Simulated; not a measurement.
## How far is this SnH₅ from the hull?

Computed with DFT PBE, scalar-relativistic, plane waves, PAW. All cells share a 420 eV cutoff and Γ-centred k meshes spaced at most about 0.3 Å⁻¹ (about 0.25 or finer for metals, 2π included). No spin polarisation.

Energies over the elements count from the elements' standard structures at the same level (H₂ as a molecule), with no fitted energy shifts. The references include grey tin.

Temperature and zero-point effects are left out. No dispersion correction is applied, so the spacing and binding between layers, chains or molecules are poorly described. With hydrogen, zero-point motion can shift formation energies by some tens of meV/atom.

The competitors are the elements and 1 reference phase of this chemical system (from databases or known types: SnH4), relaxed at the same level; other known phases may be missing.

The candidate was reached from: random cell.

```
Sn H
1.0
     2.94049    0.00000    0.00000
    -1.47025    2.54654    0.00000
     0.00000    0.00000    8.85303
Sn H
1 5
Cartesian
  0.0000 0.0000 4.4265
  1.4702 0.0000 0.0000
  -0.7351 1.2733 0.0000
  0.7351 1.2733 0.0000
  0.0000 0.0000 2.6363
  0.0000 0.0000 6.2167
```

Q: Is it stable, and against what?

A: Not stable. Its formation energy is 0.768 eV/atom. The lowest competing mixture at this composition is this:

```tsv
phase	space group	source	share of atoms	ΔE_f (eV/atom)
Sn	-	element	0.1667	0.000
H₂ gas	-	element	0.8333	0.000
```

The mixture lies at 0.000 eV/atom, and the candidate lies 0.77 eV/atom above it. The candidate matches no cell in the subsets of the Crystallography Open Database and the Materials Project at hand. Such a cell could exist only far from equilibrium.
